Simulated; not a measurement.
**Calculated with an electronic-structure code: BiRuF6, settings compared**

The command:

```bash
dft run input.yaml --threads 1 --pin off --max-ram 2560MiB --backend cpu --events-out ev --progress --plain --runs-dir out
```

input.yaml:

```yaml
crystal:
  lattice:
    - [2.66627589, 4.61812577, 0.0]
    - [-2.66627589, 4.61812577, 0.0]
    - [-2.66627589, 1.53937164, 4.78525105]
  atoms:
    - { symbol: Bi, position: [0.5, 0.0, 0.5] }
    - { symbol: Ru, position: [0.0, 0.0, 0.0] }
    - { symbol: F, position: [0.238, 0.1248, 0.7609] }
    - { symbol: F, position: [0.6372, 0.4771, 0.7609] }
    - { symbol: F, position: [0.8857, 0.8763, 0.7609] }
    - { symbol: F, position: [0.762, 0.8752, 0.2391] }
    - { symbol: F, position: [0.3628, 0.5229, 0.2391] }
    - { symbol: F, position: [0.1143, 0.1237, 0.2391] }
  symmetry: { tolerance: 0.0003 }
kpoints:
  mp_grid: { grid: [5, 5, 5], shift: [0, 0, 0] }
magnetization:
  spin_polarized: false
scf:
  occupations: { method: fermi_dirac }
hamiltonian:
  pseudopotentials: { kind: paw }
  xc: r2scan
basis:
  ecutwfc: 500
output:
  forces: true
  stress: true
  eigenvalues: true
```

Origin of the cell: a known structure type with other elements, at an estimated volume, so it need not be a known compound.

The smearing width isn't typed, so it takes its default of 0.1 eV.

Output of this run (shortened):

```
SCF iter   1: F=—  HF=-23159.220278 eV  Δρ=1.40e-2  dr2=2.07e-1  dr2_τ=4.03e-1
SCF iter   2: F=—  HF=-23159.350820 eV  Δρ=6.96e-3  dr2=8.31e-2  dr2_τ=2.48e-3  defer=55
SCF iter   3: F=—  HF=-23159.343708 eV  Δρ=7.20e-3  dr2=6.08e-2  dr2_τ=1.53e-3  defer=55
SCF iter   4: F=—  HF=-23159.335712 eV  Δρ=5.73e-3  dr2=2.96e-2  dr2_τ=1.32e-3  defer=55
SCF iter   5: F=—  HF=-23159.331024 eV  Δρ=2.86e-3  dr2=5.81e-3  dr2_τ=4.30e-4  defer=55
SCF iter   6: F=—  HF=-23159.330169 eV  Δρ=3.30e-4  dr2=8.30e-5  dr2_τ=1.02e-5  defer=55
SCF iter   7: F=—  HF=-23159.330229 eV  Δρ=6.54e-5  dr2=2.66e-6  dr2_τ=4.69e-7  defer=55
SCF iter   8: F=-23159.330231 eV  HF=-23159.330231 eV  Δρ=1.02e-5  dr2=5.95e-8  dr2_τ=1.44e-8
SCF 1 converged in 8 iterations: F = -23159.330231 eV  dr2 = 5.95e-8
SCF converged after 8 iterations
Free energy (F): -23159.330231 eV
Harris-Foulkes:  -23159.330231 eV  (|F-HF|=4.11e-8)
Internal energy: -23159.089492 eV  (E = F + TS)
E sigma→0 (E₀):  -23159.209861 eV
Entropy (-TS):   -0.240740 eV (-30.092 meV/atom)
Fermi energy:    6.351926 eV
--- Per-component energies (eV) ---
  E_band       = -729.015045
  E_kinetic    = 2064.775862
  E_local      = -7971.388071  (includes V_loc(G=0)·N_el)
  E_nonlocal   = 1355.383201
  E_hartree    = 2900.646304
  E_xc         = -799.388010
  E_vxc        = -1115.794195  (∫ρ·V_xc dr)
  E_paw        = -15387.372988  (= ΣΔE_a)
  E_vpaw       = -942.196012  (= ΣTr[D̂ρ^β])
  E_aug_tail   = 0.006145  (compensation charges beyond the density's cutoff)
  E_vtau       = 78.903864  (kinetic-family band-sum trace: ∫τ·v_τ [+ j·A + Jᵃ·Aᵃ] dr)
  E_ewald      = -5322.128176
  E_core_change = 0.376242  (= ΣΔE_core)
  E_smearing   = -0.240740  (= −TS)
  Σ components = -23159.330231   (vs F -23159.330231, Δ=0.00e0)
--- Forces (eV/Å), atoms counted from 1 ---
  atom   1  Bi     0.000000     0.000000     0.000000
[… 2 lines left out …]
  atom   4  F      0.453119    -1.037366     0.656569
  atom   5  F      0.671825     0.911095     0.656570
  atom   6  F      1.124945    -0.126270    -0.656569
  atom   7  F     -0.453119     1.037366    -0.656569
  atom   8  F     -0.671825    -0.911095    -0.656570
  max |Σ_I F_I| component: 2.22e-16 eV/Å
--- Stress (GPa, compression-positive) ---
       12.231484      -0.000024      -0.000000
        0.000024      12.231484      -0.000000
        0.000000      -0.000000      12.780404
  P = ⅓ Tr σ = 12.4145 GPa (124.145 kbar)
```

The same input was run again with these changes:

1. `scf.eigensolver.kind` default → davidson; `scf.lower_state_search` default → standard
2. `basis.ecutwfc` 500 → "40.4 Ry"; `scf.convergence.dr2_threshold` default → 1.0e-05
3. `kpoints.mp_grid.grid` [5, 5, 5] → [4, 4, 4]; `scf.occupations.method` fermi_dirac → gaussian; `scf.occupations.width` default → 0.1
4. `crystal.atoms[0].symbol` Bi → Xx; `scf.max_iter` default → 50

```
 run            end  SCF iterations  P (GPa)  max force component (eV/Å)  gap on mesh (eV)  moment (μB)  ΔE(σ→0) (meV/atom)
base      converged               8    12.41                       1.125                 –            –                   0
   1      converged               9    12.41                       1.125                 –            –                0.00
   2      converged               7    12.41                       1.125                 –            –               -2.29
   3      converged               9    12.22                       1.109                 –            –                5.29
   4  input refused               0        –                           –                 –            –                   –
```

Energies are compared only where functional, datasets, charge and starting cell are the same.

Not properties of the system: run 3 (too coarse or loose: `kpoints.mp_grid.grid` = [4, 4, 4]).

Caveats of the base run: no moments, though an odd count or open d shells may carry them; no spin-orbit coupling, though heavy elements are present; the k mesh is coarse if the cell is a metal.

Run 2: the SCF threshold is loose for forces.

Time of the base run: 17 s on 1 thread of AMD EPYC 7R43 64-Core Processor (Zen 3), on a shared host, peak memory 0.81 GiB, from the program's own first density.
